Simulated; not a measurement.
A starting guess for W:

```
CELL_PARAMETERS angstrom
     -1.58000     1.58000     1.58000
      1.58000    -1.58000     1.58000
      1.58000     1.58000    -1.58000
ATOMIC_POSITIONS crystal
  W  0.00000 0.00000 0.00000
```

### Question
What pressure does the unnamed program at the LDA level (PAW) find here?

### Answer
-7.3 GPa.

### Question
Cell and atoms are relaxed under the start's symmetry. What changes?

### Answer
The volume shrinks by 2.3 % and the energy changes by -8 meV/atom; space group Im-3m. Structure at the end of this first relaxation, on a 15×15×15 k-mesh:
```
CELL_PARAMETERS angstrom
     -1.56802     1.56802     1.56802
      1.56802    -1.56802     1.56802
      1.56802     1.56802    -1.56802
ATOMIC_POSITIONS crystal
  W  0.00000 0.00000 0.00000
```

Symmetry was held in the LDA relaxation. The run is not spin-polarised. Scalar-relativistic: spin–orbit coupling is off unless named, which matters more the heavier the elements.

Potentials: the later of the program's two PAW sets.
